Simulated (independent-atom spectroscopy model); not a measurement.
Simulated for a thin specimen: atoms × partial cross section (first Born approximation, Dirac-Hartree-Slater continuum), single scattering, no white lines or giant resonances. Listed are K, p, d and f edges from 35 to 3200 eV; where a pair is split by more than 0.35 of the window only the lower edge is given, and overlap of windows is ignored. Conditions: 200 keV beam, collection semi-angle 50 mrad, window 50 eV.

Problem. Every element of the compound shows at least one peak. Which elements are present, and in what ratio?

```
edge (eV)  relative intensity
      454               100.0
      532                40.4
```

In this model the signal per atom, relative to the largest, is 1.00 for the peak at 454, 0.224 for the peak at 532.

Solution. Ti₅O₉. Assignments: 454 Ti L2,3, 532 O K. Intensity over signal per atom gives Ti 100.0/1.00 ≈ 100, O 40.4/0.224 ≈ 180, in the ratio 5 : 9.
